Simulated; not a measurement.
A starting guess for BaZrO₃:

```yaml
crystal:
  lattice:
    - [4.19134, 0.00000, 0.00000]
    - [0.00000, 4.19134, 0.00000]
    - [0.00000, 0.00000, 4.19134]
  atoms:
    - { symbol: O, position: [0.00000, 0.50000, 0.50000] }
    - { symbol: O, position: [0.50000, 0.00000, 0.50000] }
    - { symbol: O, position: [0.50000, 0.50000, 0.00000] }
    - { symbol: Ba, position: [0.00000, 0.00000, 0.00000] }
    - { symbol: Zr, position: [0.50000, 0.50000, 0.50000] }
```

Q: What pressure does PBEsol in a plane-wave PAW code find here?

A: -1.2 GPa.

Q: Cell and atoms are relaxed under the start's symmetry. What changes?

A: The volume shrinks by 0.7 % and the energy falls by less than 1 meV/atom; space group Pm-3m. Structure at the end of this first relaxation, on a coarse k-mesh:
```yaml
crystal:
  lattice:
    - [4.18104, 0.00000, 0.00000]
    - [0.00000, 4.18104, 0.00000]
    - [0.00000, 0.00000, 4.18104]
  atoms:
    - { symbol: O, position: [0.00000, 0.50000, 0.50000] }
    - { symbol: O, position: [0.50000, 0.00000, 0.50000] }
    - { symbol: O, position: [0.50000, 0.50000, 0.00000] }
    - { symbol: Ba, position: [0.00000, 0.00000, 0.00000] }
    - { symbol: Zr, position: [0.50000, 0.50000, 0.50000] }
```

The PBEsol relaxation kept the symmetry of its start. The run is not spin-polarised. Scalar-relativistic: spin–orbit coupling is off unless named, which matters more the heavier the elements.

Potentials: the later of the program's two PAW sets.
